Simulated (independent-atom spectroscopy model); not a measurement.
# Rh: electron backscattering and penetration

Material: Rh, density 12.41 g/cm³ (nominal value). Monte Carlo simulation with 6000 electron tracks, free-atom Dirac elastic cross sections and the Joy-Luo stopping power; no straggling, secondaries or channelling.

Beam tilt 70° from the normal.

```csv
beam (keV),backscatter coefficient,mean exit energy / beam energy,depth holding 99 % of tracks (nm),median deposition depth (nm),radius holding 90 % of exits (nm)
5,0.62,0.81,74,17,44
30,0.64,0.85,1300,340,690
50,0.65,0.85,3000,780,1600
```

Run: 1.5 s of CPU time on 1 thread of Intel(R) Xeon(R) Processor @ 2.60GHz (shared host), peak memory 0.87 GiB.
